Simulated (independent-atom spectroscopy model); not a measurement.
# Microprobe k-ratios of HoIn₃

Material: HoIn₃, density 8.863 g/cm³ (from a cell in the Crystallography Open Database). k-ratios are calculated against notional pure-element standards by Monte Carlo with 8000 tracks; absorption is included, secondary fluorescence is not, and H to Be give no line.

Beam 15 keV at normal incidence, take-off angle 40°.

| line | mass share (%) | k-ratio | k / mass fraction | escaping fraction | mean depth (nm) |
| --- | --- | --- | --- | --- | --- |
| Ho Lα | 32.4 | 0.297 | 0.92 | 0.94 | 140 |
| In Lα | 67.6 | 0.654 | 0.97 | 0.85 | 180 |

Run: 0.57 s of CPU time on 1 thread of Intel(R) Xeon(R) Processor @ 2.60GHz (shared host), peak memory 0.87 GiB. The time includes the standards where they had not yet been cached.
